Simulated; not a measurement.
## Settings compared: CsHgBr3

input.yaml:

```yaml
crystal:
  lattice:
    - [5.547502, 0.0, 0.0]
    - [0.0, 5.547502, 0.0]
    - [0.0, 0.0, 5.547502]
  atoms:
    - { symbol: Cs, position: [0.0, 0.0, 0.0] }
    - { symbol: Hg, position: [0.5, 0.5, 0.5] }
    - { symbol: Br, position: [0.0, 0.5, 0.5] }
    - { symbol: Br, position: [0.5, 0.0, 0.5] }
    - { symbol: Br, position: [0.5, 0.5, 0.0] }
  symmetry: { tolerance: 0.0003 }
kpoints:
  mp_grid: { grid: [3, 3, 3], shift: [0, 0, 0] }
magnetization:
  spin_polarized: false
scf:
  occupations: { method: fermi_dirac }
hamiltonian:
  pseudopotentials: { kind: paw }
  xc: pbesol
basis:
  ecutwfc: 420
output:
  forces: true
  stress: true
  eigenvalues: true
  write_density: true
  write_potential: true
  elf: true
  volumetric_format: npy
relax:
  max_steps: 40
  cell: {}
```

Launch command:

```bash
dft run input.yaml --threads 1 --pin off --max-ram 2560MiB --backend cpu --events-out ev --progress --plain --runs-dir out
```

Origin of the cell: a known structure type with other elements, at an estimated volume, so it need not be a known compound.

The smearing width isn't typed, so it takes its default of 0.1 eV.

Output of this run (shortened):

```
Pseudopotentials: kind: paw
Pseudopotential: Cs, paw, valence charge 9, recommended cutoff 420 eV (normal), Cs.paw
Pseudopotential: Hg, paw, valence charge 20, recommended cutoff 420 eV (normal), Hg.paw
Pseudopotential: Br, paw, valence charge 7, recommended cutoff 420 eV (normal), Br.paw
Functional definition: PBEsol
  exchange = pbesol_x
  correlation = pbesol_c
Crystal: 5 atoms, lattice volume = 170.723 Å³
Basis set: ecut = 420 eV, 3287 PW (Γ), exchange–correlation on 80×80×80 points (8 copies of the dense FFT grid, shifted against one another)
Bands: 30, of which v1, the nominal top of the filled ones, is band 25 counted from 1 (24 counted from 0)
Symmetry: 48 space group operations
Space group: Pm-3m (ITA 221), of the structure as read, at distance tolerance 1.7e-3 Å
k-points: 4 of 27
[… 8 lines left out …]
Initial density: superposition of atomic densities (neutral atoms: chi_scale 0, normalization atom), corrected by the library's trained network
Functional: x = pbesol(κ = 0.804, μ = 0.123457), c = pbesol(β = 0.046)
SCF iter   1: F=—  HF=-27468.287032 eV  Δρ=1.83e-3  dr2=6.90e-3
SCF iter   2: F=—  HF=-27468.288701 eV  Δρ=1.20e-3  dr2=3.33e-3
SCF iter   3: F=—  HF=-27468.288652 eV  Δρ=5.62e-4  dr2=8.23e-4
SCF iter   4: F=—  HF=-27468.288368 eV  Δρ=1.47e-4  dr2=4.17e-5
SCF iter   5: F=—  HF=-27468.288338 eV  Δρ=3.11e-5  dr2=2.41e-6
SCF iter   6: F=—  HF=-27468.288340 eV  Δρ=1.75e-5  dr2=7.76e-7
SCF iter   7: F=-27468.288340 eV  HF=-27468.288340 eV  Δρ=1.91e-6  dr2=1.39e-8
relax step   1: F+E_penalty+E_count = -27468.288340 eV  Δ(F+E_penalty+E_count) = +0.000e0 eV  max|allowed force component| = 0.0 eV/Å  Δτ_max = 0.0000 Å  P = -0.102 GPa  Ω = 170.723 Å³  (7 SC […]
relax step   2: F+E_penalty+E_count = -27468.288560 eV  Δ(F+E_penalty+E_count) = -2.199e-4 eV  max|allowed force component| = 0.0 eV/Å  Δτ_max = 0.0000 Å  P = -0.030 GPa  Ω = 170.283 Å³  ener […]
relax step   3: F+E_penalty+E_count = -27468.288506 eV  Δ(F+E_penalty+E_count) = +5.402e-5 eV  max|allowed force component| = 0.0 eV/Å  Δτ_max = 0.0000 Å  P = -0.029 GPa  Ω = 170.283 Å³  stress off target by 2.94e-2 GPa […]
SCF 3 converged in 5 iterations: F = -27468.288506 eV  dr2 = 3.66e-11
basis re-selected at this cell: Δ(F+E_penalty+E_count) = +5.402e-5 eV, ΔP = +0.000 GPa vs the last step (what re-selecting the basis moved, of the pressure what is left beyond the Pulay corre […]
SCF converged after 5 iterations
Free energy (F): -27468.288506 eV
Harris-Foulkes:  -27468.288506 eV  (|F-HF|=1.46e-11)
Internal energy: -27468.256237 eV  (E = F + TS)
E sigma→0 (E₀):  -27468.272372 eV
Entropy (-TS):   -0.032269 eV (-6.454 meV/atom)
Fermi energy:    4.096209 eV
--- Per-component energies (eV) ---
  E_band       = -646.747804
  E_kinetic    = 1144.584518
  E_local      = -5213.181914  (includes V_loc(G=0)·N_el)
  E_nonlocal   = 321.103558
  E_hartree    = 2149.266643
  E_xc         = -1174.960907
  E_vxc        = -697.792008  (∫ρ·V_xc dr)
  E_paw        = -21393.124232  (= ΣΔE_a)
  E_vpaw       = -499.996461  (= ΣTr[D̂ρ^β])
  E_aug_tail   = 0.000892  (compensation charges beyond the density's cutoff)
  E_ewald      = -3302.694417
  E_core_change = 0.749622  (= ΣΔE_core)
  E_smearing   = -0.032269  (= −TS)
  Σ components = -27468.288506   (vs F -27468.288506, Δ=0.00e0)
--- Forces (eV/Å), atoms counted from 1 ---
  atom   1  Cs    -0.000000    -0.000000    -0.000000
  atom   2  Hg    -0.000000     0.000000     0.000000
  atom   3  Br     0.000000     0.000000    -0.000000
  atom   4  Br    -0.000000    -0.000000     0.000000
  atom   5  Br     0.000000     0.000000     0.000000
  max |Σ_I F_I| component: 0.0 eV/Å
--- Stress (GPa, compression-positive) ---
       -0.029365      -0.000000       0.000000
       -0.000000      -0.029365      -0.000000
        0.000000      -0.000000      -0.029365
  P = ⅓ Tr σ = -0.0294 GPa (-0.294 kbar)
--- Relaxed structure (2 steps of the walk, 2 accepted, 1 SCFs on fresh bases) ---
  F+E_penalty+E_count = -27468.288506 eV   max|allowed force component| = 0.0 eV/Å   (the final SCF, on the basis selected at the relaxed cell)
  cell:  # Å, volume = 170.2835 Å³
    - [5.542736, 0.0, 0.0]
    - [0.0, 5.542736, 0.0]
    - [0.0, 0.0, 5.542736]
  atoms:
    - { symbol: Cs, position: [0.0, 0.0, 0.0] }
    - { symbol: Hg, position: [0.5, 0.5, 0.5] }
    - { symbol: Br, position: [0.0, 0.5, 0.5] }
    - { symbol: Br, position: [0.5, 0.0, 0.5] }
    - { symbol: Br, position: [0.5, 0.5, 0.0] }
```

The same input was run again with these changes:

1. `crystal.symmetry` { tolerance: 0.0003 } → { detect: false }; `relax.f_tol` default → 0.005; `relax.max_displacement` default → 0.5; `scf.algorithm` default → direct_min
2. `scf.occupations.method` fermi_dirac → gaussian; `scf.occupations.width` default → 0.3
3. `hamiltonian.xc` pbesol → r2scan; `hamiltonian.pseudopotentials` { kind: paw } → { kind: nc }
4. `scf.occupations.method` fermi_dirac → gaussian; `scf.occupations.width` default → 0.01; `scf.algorithm` default → direct_min

```json
{"run": "base", "end": "converged", "SCF iterations": "16", "volume (Å³/atom)": "34.06", "max force component (eV/Å)": "0.000", "moment (μB)": "–", "ΔE(σ→0) (meV/atom)": "0"}
{"run": "1", "end": "converged", "SCF iterations": "21", "volume (Å³/atom)": "34.02", "max force component (eV/Å)": "0.001", "moment (μB)": "–", "ΔE(σ→0) (meV/atom)": "-0.01"}
{"run": "2", "end": "converged", "SCF iterations": "16", "volume (Å³/atom)": "34.06", "max force component (eV/Å)": "0.000", "moment (μB)": "–", "ΔE(σ→0) (meV/atom)": "-0.30"}
{"run": "3", "end": "converged", "SCF iterations": "88", "volume (Å³/atom)": "35.01", "max force component (eV/Å)": "0.000", "moment (μB)": "–", "ΔE(σ→0) (meV/atom)": "–"}
{"run": "4", "end": "converged", "SCF iterations": "14", "volume (Å³/atom)": "34.05", "max force component (eV/Å)": "0.000", "moment (μB)": "–", "ΔE(σ→0) (meV/atom)": "2.66"}
```

Energies are compared only where functional, datasets, charge and starting cell are the same.

Caveats of the base run: no spin-orbit coupling, though heavy elements are present; the k mesh is coarse if the cell is a metal; the relaxation held the start's symmetry, so the end may be a saddle point.

Run 1: the displaced walk ended near the symmetry of the start; the program displaced the start to leave a saddle point.
Run 2: wide smearing.
Run 3: the cutoff lies below the datasets' advice.

The base run took 5.5 s on 1 thread of Arm Neoverse V2, with other jobs on the host, peak memory 0.39 GiB, from the program's own first density.
